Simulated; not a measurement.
**How far is this TiAl from the hull?**

Method: DFT PBE, scalar-relativistic, plane waves, PAW. Settings: cutoff 420 eV, Γ-centred meshes spaced at most about 0.3 Å⁻¹, and about 0.25 Å⁻¹ or finer for metals (2π included), Gaussian smearing. No spin polarisation.

Formation energies are uncorrected and refer to the elements' standard structures at the same level.

Temperature and zero-point effects are left out.

The competitors are the elements and 7 reference phases of this chemical system (from databases or known types: Ti2Al, Ti3Al, Ti3Al5, Ti5Al11, TiAl, TiAl2, TiAl3), relaxed at the same level; other known phases may be missing.

The candidate was reached from: random cell.

Space group P6/mmm (No. 191). a = 2.802 Å, b = 2.802 Å, c = 5.355 Å, α = 90.00°, β = 90.00°, γ = 120.00°
```csv
atom,site,symmetry,x,y,z
Ti,1a,6/mmm,0.0000,0.0000,0.0000
Al,1b,6/mmm,0.0000,0.0000,0.5000
```

Question: Where does it stand against these competitors?

Answer: Not the lowest form: another structure of the same formula lies lower. Its formation energy is 0.390 eV/atom. The lowest competing phase at this composition is this:

```
phase       space group  source  share of atoms  ΔE_f (eV/atom)
 TiAl  P4/mmm (No. 123)     COD          1.0000          -0.406
```

The candidate lies 0.80 eV/atom above this phase. The candidate matches no cell in the subsets of the Crystallography Open Database and the Materials Project at hand. A phase this far over the hull is unlikely to be made.
